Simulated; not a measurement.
Yb:
```
Yb
1.0
    0.00000     2.53438     2.53438
    2.53438     0.00000     2.53438
    2.53438     2.53438     0.00000
Yb
1
Direct
  0.00000   0.00000   0.00000
```

Relaxed with PBEsol.

Task: Which orbitals make up the states near the Fermi level at the PBEsol level (PAW)?

Result: Within 0.5 eV of the Fermi level: Yb 4f 92 %, Yb 5d 7 %. Projections are on Löwdin-orthogonalised atomic valence shells; empty p or d shells of many metals are not among them.

Task: Tabulate the density of states.

Result: States/eV per cell of 1 atom, in 0.25 eV bins, energy from the Fermi level.

```csv
E (eV),total,Yb 4f,Yb 5d,Yb 6s
-5.50,0.00,0.00,0.00,0.00
-5.25,0.04,0.00,0.00,0.04
-5.00,0.08,0.00,0.00,0.07
-4.75,0.11,0.00,0.01,0.09
-4.50,0.13,0.00,0.02,0.10
-4.25,0.15,0.00,0.04,0.11
-4.00,0.18,0.00,0.05,0.12
-3.75,0.20,0.00,0.07,0.12
-3.50,0.23,0.00,0.09,0.13
-3.25,0.26,0.00,0.11,0.14
-3.00,0.29,0.00,0.14,0.14
-2.75,0.33,0.00,0.17,0.15
-2.50,0.38,0.00,0.21,0.15
-2.25,0.45,0.00,0.28,0.15
-2.00,0.58,0.01,0.40,0.15
-1.75,0.66,0.01,0.47,0.14
-1.50,0.73,0.02,0.55,0.13
-1.25,0.85,0.05,0.67,0.11
-1.00,0.86,0.12,0.63,0.08
-0.75,1.03,0.39,0.57,0.06
-0.50,34.78,33.86,0.83,0.05
-0.25,21.15,20.59,0.49,0.04
0.00,0.91,0.23,0.65,0.01
0.25,1.88,0.20,1.60,0.02
0.50,1.95,0.15,1.59,0.03
0.75,1.35,0.08,1.08,0.08
1.00,1.35,0.06,1.17,0.07
1.25,1.60,0.06,1.41,0.07
1.50,1.78,0.05,1.52,0.10
1.75,1.56,0.03,1.21,0.17
2.00,1.09,0.02,0.88,0.09
2.25,0.81,0.01,0.74,0.04
2.50,0.71,0.01,0.67,0.03
2.75,0.69,0.00,0.66,0.02
3.00,1.02,0.00,1.00,0.01
3.25,1.48,0.00,1.44,0.02
3.50,1.27,0.01,1.21,0.04
3.75,1.70,0.01,1.58,0.07
4.00,1.30,0.01,1.16,0.08
4.25,1.04,0.00,0.90,0.09
4.50,0.93,0.00,0.81,0.07
4.75,0.85,0.00,0.74,0.06
```

Space group Fm-3m (fcc (Cu type)). The cell was relaxed with PBEsol under the symmetry of its start. The workflow began spin-polarised and lost its moments. The volume lies over 15 % below that of the usual cell of this phase: another minimum, or an error of the functional. The 4f shell is in the valence. No Hubbard U is applied. Scalar-relativistic: spin–orbit coupling is off unless named, which matters more the heavier the elements.

Potentials: the later of the program's two PAW sets.
